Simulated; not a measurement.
Question: Si3N4 in space group Fd-3m (No. 227; Si on 16c, Si on 8b, N on 32e) is relaxed with DFT-r²SCAN with PAW potentials. What lattice parameters of the conventional cell result?

Answer: a = 7.730 Å.

Question: Give the free coordinates with the occupied sites.

Answer: In one choice of origin and axes:

```
atom  site  symmetry       x       y       z
----  ----  --------  ------  ------  ------
Si     16c      .-3m  0.1250  0.1250  0.1250
Si      8b      -43m  0.5000  0.5000  0.5000
N      32e       .3m  0.3676  0.3676  0.3676
```

Question: Is it a metal or does it have a gap at this level?

Answer: A gap of 4.03 eV.

The cell was relaxed with r²SCAN under the symmetry of its start; phonons on a q-mesh show no instability.

Potentials: the later of the program's two PAW sets.
